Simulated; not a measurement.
Consider the following.

CeO2:
```cif
data_CeO2
_chemical_formula_sum 'Ce1 O2'
_space_group_name_H-M_alt 'P 1'
_space_group_IT_number 1
_cell_length_a 5.53618
_cell_length_b 5.53618
_cell_length_c 5.53618
_cell_angle_alpha 36.061
_cell_angle_beta 36.061
_cell_angle_gamma 36.061
loop_
_space_group_symop_operation_xyz
  'x, y, z'
loop_
_atom_site_label
_atom_site_type_symbol
_atom_site_fract_x
_atom_site_fract_y
_atom_site_fract_z
_atom_site_occupancy
Ce1 Ce 0.00019 0.00019 0.00019 1
O1 O 0.25664 0.25664 0.25664 1
O2 O 0.40987 0.40987 0.40987 1
```

This is the PBE-relaxed structure.

Task: All from the unnamed program at the PBE level (PAW), unless another level is named. Predict the smallest direct gap on the standard path.

Result: 0.82 eV.

Task: Give the hole effective mass.

Result: 1.2, 8.0, 18 mₑ (principal values).

Task: Give the band gap.

Result: 0.77 eV (indirect).

Task: Next, the weight of the valence-edge state by species (Voronoi cells)?

Result: O 78 %, Ce 22 %.

Space group R3m. A made-up cell: these elements were put on the sites of a structure type; neither database checked (COD, Materials Project) lists it. It is not the phase usual at ambient conditions (space group No. 225). Symmetry was held in the PBE relaxation; its stability against distortions is not shown here. The workflow began spin-polarised and lost its moments. The 4f shell is in the valence. No Hubbard U is applied. A crystal of weakly bound layers computed without a dispersion correction: the cell and the soft elastic constants depend strongly on that. Spin–orbit coupling is left out wherever it is not named.

Potentials: the later of the program's two PAW sets.
